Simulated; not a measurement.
Name crystals whose computed values (the unnamed program at the PBE+D3(BJ) level (PAW)) fall in these windows: G_Hill (GPa) 23 to 31; Θ_D (K) 220 to 290; highest Γ mode, no LO–TO term (cm⁻¹) 410 to 510.



| crystal | G_Hill (GPa) | Θ_D (K) | highest Γ mode, no LO–TO term (cm⁻¹) |
|---|---|---|---|
| SnO, P4/nmm (Sn on 2c, O on 2a) | 25.9 | 256 | 449 |
Others may fit too.

The cell was relaxed under the symmetry of its start. Spin–orbit coupling is left out wherever it is not named.

Potentials: the later of the program's two PAW sets.
